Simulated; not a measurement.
SrHfO$_{3}$ (cubic perovskite)

```
SrHfO3
1.0
    8.13648     0.00000     0.00000
    4.06824     4.06824     0.00000
    0.00000     0.00000     4.06824
Sr Hf O
2 2 6
Direct
  0.00000   0.50000   0.50000
  0.50000   0.50000   0.50000
  0.00000   0.00000   0.00000
  0.50000   0.00000   0.00000
  0.75000   0.50000   0.00000
  0.25000   0.50000   0.00000
  0.25000   0.00000   0.00000
  0.75000   0.00000   0.00000
  0.00000   0.00000   0.50000
  0.50000   0.00000   0.50000
```

A phonon eigenvector at M = (0.5, 0.5, 0.0) is frozen into this cell: atom i moves by Q times the vector below, so Q is the largest atomic displacement, in Å. The cell is held. (q is in reciprocal vectors of the primitive cell; the cell shown is doubled to hold the pattern.)

```tsv
atom	x	y	z
O5	0.000	-1.000	0.000
O6	0.000	1.000	0.000
O7	1.000	0.000	0.000
O8	-1.000	0.000	0.000
```

Atoms not listed stay in place.

Calculation: LDA (plane waves to 420 eV, PAW, scalar-relativistic). k mesh 8×8×8 (Γ-centred), Fermi-Dirac smearing 0.05 eV. Energies are smeared free energies. Spin-orbit coupling is left out, though Hf is heavy. SrHfO3 is run without spin polarisation. SrHfO3 was relaxed with its symmetry unable to fall. ΔE is measured from the undisplaced structure.

```tsv
Q (Å)	ΔE (meV/cell)
-0.180	1945
-0.150	1313
-0.120	withheld
-0.090	453
-0.060	198
-0.030	49
0.000	0
0.030	49
0.060	198
0.090	453
0.120	withheld
0.150	1313
0.180	1945
```

**Question.** Fit an even polynomial form (powers 2, 4) to the given rows and predict ΔE at Q = 0.120.

**Answer.** Least squares on the 11 given rows: ΔE = (54530)·Q² + (169900)·Q⁴, in meV/cell with Q in Å; root-mean-square residual 0.3 meV/cell. At 0.120 the fit gives 820 meV/cell; the calculation gives 820 meV/cell, the same to the digits shown. The quadratic term alone would give 785 meV/cell.

(A displaced cell: forces are minus the slopes of the energy, force constants its curvatures, and phonons follow from these.)
